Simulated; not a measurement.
TeO2:
```
CELL_PARAMETERS angstrom
      4.84360     0.00000     0.00000
      0.00000     4.84605     0.00000
      0.00000     0.00000     7.70383
ATOMIC_POSITIONS crystal
  Te 0.72004 0.47011 0.62500
  Te 0.77996 0.52989 0.12500
  Te 0.27996 0.97011 0.87500
  Te 0.22004 0.02989 0.37500
  O  0.11093 0.26185 0.19098
  O  0.38907 0.73815 0.69098
  O  0.88907 0.76185 0.30902
  O  0.61093 0.23815 0.80902
  O  0.98794 0.13871 0.55902
  O  0.51206 0.86129 0.05902
  O  0.01206 0.63871 0.94098
  O  0.48794 0.36129 0.44098
```

This is the r²SCAN-relaxed structure.

**Question.** All from plane-wave PAW r²SCAN, unless another level is named. Predict the Bader charges.

**Answer.** Te +2.47, O -1.24 e.

Space group P2_12_12_1 as computed, very close to tetragonal P4_12_12. The workflow started from a Materials Project entry (that database holds measured and hypothetical structures alike); the Crystallography Open Database files this formula in space group No. 92, but the cells were not matched. Whether it is the stable phase at ambient conditions was not checked. The r²SCAN relaxation kept the symmetry of its start; whether a distortion lowers the energy is not shown. Scalar-relativistic: spin–orbit coupling is off unless named, which matters more the heavier the elements.

Potentials: the later of the program's two PAW sets.
